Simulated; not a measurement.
One crystal and one scan (frozen-phonon scan) at two levels, LDA (plane waves to 420 eV, PAW, scalar-relativistic) and PBE (plane waves to 420 eV, PAW, scalar-relativistic), each from its own relaxed cell and on its own mesh. The cell shown is that of LDA.

Starting cell, PbS (rock salt):

```
PbS
1.0
    0.00000     5.84567     5.84567
    2.92284     2.92284     5.84567
    2.92284     2.92284     0.00000
Pb S
2 2
Direct
  0.00000   0.00000   0.00000
  0.50000   0.00000   0.00000
  0.00000   0.50000   0.50000
  0.50000   0.50000   0.50000
```

The atoms are displaced by Q × the pattern below (from a DFPT mode at X = (0.5, 0.5, 0.0), largest move 1; Q in Å), at fixed cell. It is one choice among 2 degenerate patterns. The pattern shown is that of LDA; the PBE scan follows PBE's own mode, in which S again moves most, but Pb moves by only 0.013 and with the opposite sign relative to S. (q is in reciprocal vectors of the primitive cell; the cell shown is doubled to hold the pattern.)

| atom | x | y | z |
|---|---|---|---|
| Pb1 | 0.000 | -0.079 | 0.000 |
| Pb2 | 0.000 | 0.079 | 0.000 |
| S3 | 0.000 | -1.000 | 0.000 |
| S4 | 0.000 | 1.000 | 0.000 |

PbS was relaxed with its symmetry unable to fall. Spin-orbit coupling is left out, though Pb is heavy. The relaxation of PbS began in Pnma and ended in this group. Percentages come from the unrounded values.

Results of LDA:

* **Lattice constant a (Å)**: 5.846
* **Band gap of the relaxed cell, no spin-orbit coupling (eV)**: 0.06
* **Harmonic wavenumber from the curvature (finite differences) (cm⁻¹ (negative: imaginary))**: 110
* **Shape of the curve**: a single well with its minimum at or next to zero displacement

### Question
What does PBE give for the same quantities?

### Answer
```csv
quantity,PBE,LDA − PBE
Lattice constant a (Å),6.009,-0.163 (-2.7 %)
"Band gap of the relaxed cell, no spin-orbit coupling (eV)",0.49,-0.43 (-87 %)
Harmonic wavenumber from the curvature (finite differences) (cm⁻¹ (negative: imaginary)),84,+26 (+30 %)
```

LDA gives the higher value for: harmonic wavenumber from the curvature. LDA gives the lower value for: lattice constant a; band gap of the relaxed cell, no spin-orbit coupling. Both give the same shape of the curve: a single well with its minimum at or next to zero displacement. Neither level is exact: the differences show how much the result hangs on the functional.

(For displaced atoms, the force is minus the slope of the energy, and its curvature is a force constant, which sets phonon frequencies.)
